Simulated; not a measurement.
Bi4Se3: balancing the decomposition

Theory: DFT PBE, scalar-relativistic, plane waves, PAW. All cells share a 420 eV cutoff and Γ-centred k meshes spaced at most about 0.3 Å⁻¹ (about 0.25 or finer for metals, 2π included). No spin polarisation.

Energies over the elements count from the elements' standard structures at the same level, with no fitted energy shifts.

Temperature and zero-point effects are left out. Weakly bound directions are ill-defined at this level, which has no dispersion term (Bi2Se3 R-3m). These runs have no spin–orbit coupling, which can matter for Bi. The reference form of Se is held partly by dispersion forces, which this level lacks.

A trial structure of Bi4Se3 (reached from: random cell; relaxed: space group Im-3m (No. 229), a = 7.345 Å) has a formation energy of 0.030 eV/atom. At its composition the lowest mixture among the elements and 7 reference phases computed alike (others may be missing) consists of these:

| phase | source | ΔE_f (eV/atom) |
| --- | --- | --- |
| Bi (solid) | element | 0.000 |
| Bi2Se3 (R-3m) | Materials Project | -0.392 |

Question: Write the balanced decomposition and find its energy per atom, per formula unit and per mole of formula units.

Answer: Balancing Bi and Se gives Bi4Se3 → 2 Bi + Bi2Se3. The left side holds 7 atoms, and the products take 2/7 (Bi) and 5/7 (Bi2Se3) of them. The mixture therefore lies at 2/7 × (0.000) + 5/7 × (-0.392) = -0.280 eV/atom. The reaction energy is -0.280 − (0.030) = -0.310 eV/atom. Times 7 atoms that is -2.170 eV per Bi4Se3, and times 96.485 it is -209 kJ per mole of Bi4Se3. Decomposition is downhill, so the trial structure is unstable against this mixture.
